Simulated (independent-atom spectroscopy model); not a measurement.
**Pa₃Te: electron-excited X-ray lines**

Material: Pa₃Te, density 14.276 g/cm³ (from a DFT-relaxed cell). Calculated thin-foil intensities (RBEB ionisation, xraylib yields and rates) for an ideal detector. Only a fixed set of main lines is modelled (Kα, Kβ; from Sc Lℓ, Lη, Lα, Lβ1-4,6,15, Lγ1-3; from Gd Mα and Mβ, which are rough), and Siegbahn partners within 80 eV are merged at their weighted mean. Lines under 0.5 % are left out.

Input settings:

```yaml
task: "edx"
elements: ["Pa", "Te"]
counts: [3, 1]
density: 14.276   # g/cm^3
beam_energy: 200.0   # keV
range_end: 20   # keV
```

Conditions: 200 keV beam, spectrum up to 20 keV.

```
energy (keV)  assignment  relative intensity
       3.086    Pa Mα1,2               100.0
       3.240       Pa Mβ                59.8
       3.335       Te Lℓ                0.61
       3.768    Te Lα1,2                16.3
       4.029      Te Lβ1                 7.3
       4.101    Te Lβ3,4                 3.0
       4.302   Te Lβ2,15                 2.2
       4.572      Te Lγ1                 1.0
       4.829    Te Lγ2,3                0.63
      11.372       Pa Lℓ                 2.8
      13.127      Pa Lα2                 4.7
      13.291      Pa Lα1                41.4
      15.350      Pa Lβ6                0.72
      16.022   Pa Lβ2,15                 9.6
      16.104      Pa Lβ4                 2.0
      16.708      Pa Lβ1                14.0
      16.931      Pa Lβ3                 1.8
      19.571      Pa Lγ1                 3.1
      19.888      Pa Lγ2                0.54
```

Q: How do the shares of the listed intensity compare with the atomic fractions?

A: Pa: 88.6 % of the intensity, 75.0 % of the atoms; Te: 11.4 % of the intensity, 25.0 % of the atoms. Ionisation cross sections and fluorescence yields differ from line to line.
